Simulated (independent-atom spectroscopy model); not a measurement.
X-ray reflectivity of Co / La / MgO

Calculated: specular X-ray reflectivity by Parratt recursion with Névot-Croce roughness and Henke factors; no beam divergence or background; θ is the grazing angle of incidence, not 2θ. Photon energy 8047.8 eV; layers from the top.

```
layer  density (g/cm³)  thickness (nm)  roughness of its top (nm)
   Co             8.89            36.8                       0.74
   La             5.93            27.4                       0.15
  MgO             3.58       substrate                        0.9
```

```
θ (°)  log₁₀ R
 0.07    -0.02
 0.09    -0.03
 0.11    -0.04
 0.13    -0.05
 0.15    -0.05
 0.17    -0.06
 0.19    -0.07
 0.21    -0.08
 0.23    -0.09
 0.25    -0.11
 0.27    -0.12
 0.29    -0.14
 0.31    -0.16
 0.33    -0.19
 0.35    -0.23
 0.37    -0.30
 0.39    -0.42
 0.41    -0.60
 0.43    -0.77
 0.45    -0.98
 0.47    -1.14
 0.49    -1.19
 0.51    -1.35
 0.53    -1.55
 0.55    -1.62
 0.57    -1.59
 0.59    -1.71
 0.61    -1.98
 0.63    -2.03
 0.65    -1.98
 0.67    -2.00
 0.69    -2.13
 0.71    -2.42
 0.73    -2.47
 0.75    -2.29
 0.77    -2.31
 0.79    -2.50
 0.81    -2.73
 0.83    -2.86
 0.85    -2.69
```

The reflectivity stays below one half from 0.39° on. Away from its ends the grid shows 4 minima deeper than 0.02 in log₁₀ R, and log₁₀ R is -2.7 at 0.85°. Above the critical angle this step would barely resolve the fastest fringes.
